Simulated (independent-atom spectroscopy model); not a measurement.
# X-ray reflectivity of W / GaAs

Model calculation of the specular X-ray reflectivity by Parratt recursion with Névot-Croce roughness and Henke factors; no beam divergence or background; θ is the grazing angle of incidence, not 2θ. Photon energy 8047.8 eV; layers from the top.

```
layer  density (g/cm³)  thickness (nm)  roughness of its top (nm)
    W            16.54            7.28                       0.41
 GaAs             5.32       substrate                       0.83
```

(θ (°), log₁₀ R): (0.100, -0.01), (0.150, -0.02), (0.200, -0.03), (0.250, -0.04), (0.300, -0.06), (0.350, -0.10), (0.400, -0.15), (0.450, -0.22), (0.500, -0.33), (0.550, -0.49), (0.600, -0.73), (0.650, -1.05), (0.700, -1.48), (0.750, -2.01), (0.800, -2.37), (0.850, -2.26), (0.900, -2.12), (0.950, -2.08), (1.000, -2.11), (1.050, -2.21), (1.100, -2.37), (1.150, -2.57), (1.200, -2.81), (1.250, -3.06), (1.300, -3.25), (1.350, -3.30), (1.400, -3.28), (1.450, -3.25), (1.500, -3.25), (1.550, -3.29), (1.600, -3.36), (1.650, -3.46), (1.700, -3.59), (1.750, -3.73), (1.800, -3.87), (1.850, -3.98), (1.900, -4.06), (1.950, -4.10), (2.000, -4.14), (2.050, -4.18), (2.100, -4.23), (2.150, -4.29), (2.200, -4.37), (2.250, -4.45), (2.300, -4.54), (2.350, -4.63), (2.400, -4.72), (2.450, -4.80), (2.500, -4.87), (2.550, -4.93), (2.600, -5.00), (2.650, -5.06), (2.700, -5.13), (2.750, -5.20), (2.800, -5.27), (2.850, -5.35), (2.900, -5.42), (2.950, -5.50), (3.000, -5.58), (3.050, -5.65)

The reflectivity stays below one half from 0.5° on. Away from its ends the grid shows 2 minima deeper than 0.02 in log₁₀ R, and log₁₀ R is -5.7 at 3.05°.
